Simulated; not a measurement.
B₆P:
Space group R-3m, hexagonal axes (No. 166); a = 5.9797 Å, b = 5.9797 Å, c = 11.8297 Å, α = 90.00°, β = 90.00°, γ = 120.00°

```csv
atom,site,symmetry,x,y,z
B,18h,.m,0.1555,0.3109,0.0284
B,18h,.m,0.2092,0.1046,0.1174
P,6c,3m,0.0000,0.0000,0.4051
```
(The calculation used a cell of 14 atoms; values per cell refer to that cell.)

Relaxed at zero pressure with DFT-r²SCAN with PAW potentials.

**Question.** The volume is lowered by 3 % and shape and atoms relax at that volume. What pressure results, and how do the axes share the change?

**Answer.** 6.6 GPa; a -0.9 %, b -0.9 %, c -1.2 %; the energy rises by 5 meV/atom.

**Question.** The gap sampled on the k-mesh is 2.67 eV before. And after?

**Answer.** 2.72 eV.

**Question.** Give the new structure.

**Answer.** 
Space group R-3m, hexagonal axes (No. 166); a = 5.924 Å, b = 5.924 Å, c = 11.692 Å, α = 90.00°, β = 90.00°, γ = 120.00°

```json
[
 {"atom": "B", "site": "18h", "symmetry": ".m", "x": "0.1557", "y": "0.3114", "z": "0.0284"},
 {"atom": "B", "site": "18h", "symmetry": ".m", "x": "0.2089", "y": "0.1044", "z": "0.1178"},
 {"atom": "P", "site": "6c", "symmetry": "3m", "x": "0.0000", "y": "0.0000", "z": "0.4051"}
]
```

The phase is kept; no other phase was compared at this pressure.

The workflow started from a Materials Project entry (that database holds measured and hypothetical structures alike); the Crystallography Open Database copy checked does not list it. Whether it is the stable phase at ambient conditions was not checked. The cell was relaxed with r²SCAN under the symmetry of its start; whether a distortion lowers the energy is not shown.

Potentials: the later of the program's two PAW sets.
